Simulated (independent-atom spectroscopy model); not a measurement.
**Yb₂Cr₂C₃: ion backscattering**

Material: Yb₂Cr₂C₃, density 8.352 g/cm³ (from a DFT-relaxed cell). Simulated ion backscattering from a thin film (Rutherford cross sections with L'Ecuyer screening, mean atomic weights, no energy loss or resonances); ideal resolution, and atoms about as light as the ion give no peak.

Input settings:

```yaml
task: "rbs"
elements: ["Yb", "Cr", "C"]
counts: [2, 2, 3]
density: 8.352   # g/cm^3
ion: "He"
ion_energy: 1.0   # MeV
scattering_angle: 170   # deg
```

Conditions: 1 MeV ⁴He ions, scattering angle 170°.

```
energy (keV)  assignment  relative intensity  kinematic factor  cross section (b/sr)
         253           C                0.90            0.2526                 0.150
         736          Cr                11.9            0.7362                  2.97
         912          Yb               100.0            0.9123                  25.0
```

Problem. How do the shares of the listed intensity compare with the atomic fractions?

Solution. Yb: 88.7 % of the intensity, 28.6 % of the atoms; Cr: 10.5 % of the intensity, 28.6 % of the atoms; C: 0.8 % of the intensity, 42.9 % of the atoms. The Rutherford cross section grows roughly as Z².
